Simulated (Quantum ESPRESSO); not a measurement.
Field gradients of CdCO3 from a PBE PAW density (pw.x of a modified build of Quantum ESPRESSO, JTH datasets) with the all-electron reconstruction of Petrilli and co-workers, 22.5 Ha, k-mesh 6×6×6 through Γ:

```
CdCO3
1.0
    2.47612     1.42959     5.43945
   -2.47612     1.42959     5.43945
    0.00000    -2.85918     5.43945
Cd C O
2 2 6
Cartesian
  0.00000   0.00000   0.00000
  0.00000   0.00000   8.15918
  0.00000   0.00000   4.07959
  0.00000   0.00000  12.23877
 -1.83077   0.31180   9.51904
  1.83077  -0.31180   6.79932
  0.64536  -1.74139   9.51904
 -0.64536   1.74139   6.79932
  1.18541   1.42959   9.51904
 -1.18541  -1.42959   6.79932
```
The cell comes from the Materials Project (a computed structure). It is CdCO3 in R-3c; whether this form has been observed was not checked. Stability against distortions was not tested.

Vzz is the sum of three terms, each taken along its main axis: the smooth valence density, the ions (nucleus and frozen core) with the augmentation charges of all other spheres, and the all-electron minus smooth density in the atom's own sphere. The split hangs on the datasets.  Cores are frozen. Against all-electron runs on small test molecules, this scheme's |Vzz| missed by +9 % on C, −2 to +6 % on O. Cd had no test against all-electron runs. Where η passes 0.9 the sign of Vzz means little.

```
site             smooth valence density  ions and other spheres  own sphere  Vzz (a.u.)
---------------  ----------------------  ----------------------  ----------  ----------
Cd (atoms 1, 2)                   0.022                  -0.016         [?]         [?]
C (atoms 3, 4)                    1.272                  -1.087         [?]         [?]
```

### Question
Fill in the missing entries.

### Answer

- Cd (atoms 1, 2), own sphere: -0.167
- Cd (atoms 1, 2), Vzz (a.u.): -0.160
- C (atoms 3, 4), own sphere: 0.163
- C (atoms 3, 4), Vzz (a.u.): 0.347
